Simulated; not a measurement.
# Relaxing NaCu

Level of theory: DFT PBE, scalar-relativistic, plane waves, PAW. Settings: 420 eV cutoff, 12×12×12 k-mesh, Gaussian smearing of 0.10 eV, no spin polarisation.

What was changed in RbAu: Au → Cu, Rb → Na on all its sites, cell and atoms relaxed.

Input:

```yaml
crystal:
  lattice:
    - [3.7085032996, 0.0, 0.0]
    - [0.0, 3.7085032996, 0.0]
    - [0.0, 0.0, 3.7085032996]
  atoms:
    - { symbol: Na, position: [0.5, 0.5, 0.5] }
    - { symbol: Cu, position: [0.0, 0.0, 0.0] }
basis:
  ecutwfc: 420
kpoints:
  mp_grid: { grid: [12, 12, 12] }
hamiltonian:
  xc: pbe
scf:
  occupations: { method: gaussian, width: 0.1 }
output:
  forces: true
  stress: true
  eigenvalues: true
relax:
  adjacent_minimum: "off"
  f_tol: 0.01
  max_steps: 60
  cell: { stress_tol: 0.1 }
```

F is the free energy. Steps run on the plane waves of an earlier cell, but the last one, and at times one on the way, on a freshly chosen basis, so a repeated geometry can differ a little in energy.

Steps:

```tsv
step	F − F(1) (eV)	largest force component (eV/Å)	V (Å³/atom)	P (GPa)
1	0.0000	0.000	25.502	-3.43
2	-0.0771	0.000	23.536	-2.74
3	-0.1464	0.000	20.181	-0.11
4	-0.1465	0.000	20.063	0.04
5	-0.1441	0.000	20.063	0.03
```

Relaxed structure:

```cif
data_structure
_symmetry_space_group_name_H-M 'P 1'
_symmetry_Int_Tables_number 1
_cell_length_a 3.4235
_cell_length_b 3.4235
_cell_length_c 3.4235
_cell_angle_alpha 90.000
_cell_angle_beta 90.000
_cell_angle_gamma 90.000
_cell_volume 40.13
loop_
_atom_site_label
_atom_site_type_symbol
_atom_site_fract_x
_atom_site_fract_y
_atom_site_fract_z
_atom_site_occupancy
Na1 Na 0.50000 0.50000 0.50000 1
Cu1 Cu 0.00000 0.00000 0.00000 1
```

The structure is cubic, space group Pm-3m (No. 221). Conventional cell: a = 3.424 Å, b = 3.424 Å, c = 3.424 Å, α = 90.00°, β = 90.00°, γ = 90.00°. Na (site symmetry m-3m) has 8 Cu at 2.96 Å as nearest neighbours. Cu (site symmetry m-3m) has 8 Na at 2.96 Å as nearest neighbours.

The run converged. The run took about 7 core-seconds.